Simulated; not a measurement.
Consider the following.

BiPt (NiAs type, P6_3/mmc), a = b = 4.4288 Å, c = 5.5688 Å, α = β = 90.00°, γ = 120.00°.

This is the PBE-relaxed structure.

### Question
All from the unnamed program at the PBE level (PAW), unless another level is named. Predict the formation energy from the elements (no fitted shifts).

### Answer
-0.27 eV/atom.

### Question
What about the density of states at the Fermi level?

### Answer
0.50 states/eV per atom (mean over ±0.08 eV).

The workflow started from a Materials Project entry (that database holds measured and hypothetical structures alike); the Crystallography Open Database files this formula in space group No. 194, but the cells were not matched. Its standing as an ambient phase is unchecked. The cell was relaxed with PBE under the symmetry of its start; whether a distortion lowers the energy is not shown. The run is not spin-polarised. Axis ratios of metals converge slowly with the k-mesh, so a and c are less sure than the volume. The references are the lowest solids computed at this level, not always the standard phases. Scalar-relativistic: spin–orbit coupling is off unless named, which matters more the heavier the elements.

Potentials: the later of the program's two PAW sets.
